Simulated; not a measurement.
Ni (fcc (Cu type)), relaxed with PBEsol (plane waves, PAW): a = b = c = 3.464 Å, α = β = γ = 90.00°.

B₀ by P(V) fit (GPa): 231
K_Hill (GPa): 230
G_Hill (GPa): 108
Θ_D (K): 518
spin order, net moment (μB/atom): ferromagnetic; net 0.63

### Question
The same phase is relaxed and computed with r²SCAN in the same code. What are the cell and these values now?

### Answer
a = b = c = 3.4804 Å, α = β = γ = 90.00°.

- B₀ by P(V) fit (GPa): 216
- K_Hill (GPa): 218
- G_Hill (GPa): 107
- Θ_D (K): 515
- spin order, net moment (μB/atom): ferromagnetic; net 0.75

Spin orders computed, not proven ground states: Ni, fcc (Cu type) with PBEsol ferromagnetic; Ni, fcc (Cu type) with r²SCAN ferromagnetic. All cells were relaxed under the symmetry of their starts (and spin orders); stability against distortions was not tested throughout.

Potentials: the earlier of the program's two PAW sets. The files were generated under PBE; for other functionals the program regenerates the frozen cores, and for LDA and PBEsol the local potential too.

The program is a plane-wave DFT code.
